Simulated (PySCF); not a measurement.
A molecule has these computed properties:

- dipole moment (PBE/def2-TZVP, PySCF; gas phase, geometry ωB97X-D3(BJ)/def2-SVP): 3.52 D
- dipole moment (M06-2X/def2-TZVP, PySCF; gas phase, geometry ωB97X-D3(BJ)/def2-SVP): 3.57 D
- orbital gap (M06-2X/def2-TZVP, PySCF; gas phase, geometry ωB97X-D3(BJ)/def2-SVP): 8.50 eV
- highest occupied level (M06-2X/def2-TZVP, PySCF; gas phase, geometry ωB97X-D3(BJ)/def2-SVP): -9.20 eV
- highest occupied level (PBE/def2-TZVP, PySCF; gas phase, geometry ωB97X-D3(BJ)/def2-SVP): -5.93 eV
- orbital gap (PBE/def2-TZVP, PySCF; gas phase, geometry ωB97X-D3(BJ)/def2-SVP): 3.33 eV

**Question.** Identify it.
A. C4H8ClF (SMILES CCC[C@@H](F)Cl)
B. C2H3F3O (SMILES OCC(F)(F)F)
C. CH8Ge2 (SMILES [CH3][GeH2][GeH3])
D. C5H4F2O (SMILES O=C1C=C(F)C[C@H]1F)

**Answer.** D, C5H4F2O (SMILES O=C1C=C(F)C[C@H]1F). The others differ: CH8Ge2 (SMILES [CH3][GeH2][GeH3]) has orbital gap 6.40 eV (PBE/def2-TZVP, PySCF; gas phase, geometry PBE-D3(BJ)/def2-SVP) and highest occupied level -6.81 eV (PBE/def2-TZVP, PySCF; gas phase, geometry PBE-D3(BJ)/def2-SVP); C2H3F3O (SMILES OCC(F)(F)F) has orbital gap 7.00 eV (PBE/def2-TZVP, PySCF; gas phase, geometry B3LYP-D3(BJ)/def2-SVP) and highest occupied level -7.07 eV (PBE/def2-TZVP, PySCF; gas phase, geometry B3LYP-D3(BJ)/def2-SVP); C4H8ClF (SMILES CCC[C@@H](F)Cl) has orbital gap 6.62 eV (PBE/def2-TZVP, PySCF; gas phase, geometry B3LYP-D3(BJ)/def2-SVP) and highest occupied level -7.14 eV (PBE/def2-TZVP, PySCF; gas phase, geometry B3LYP-D3(BJ)/def2-SVP).
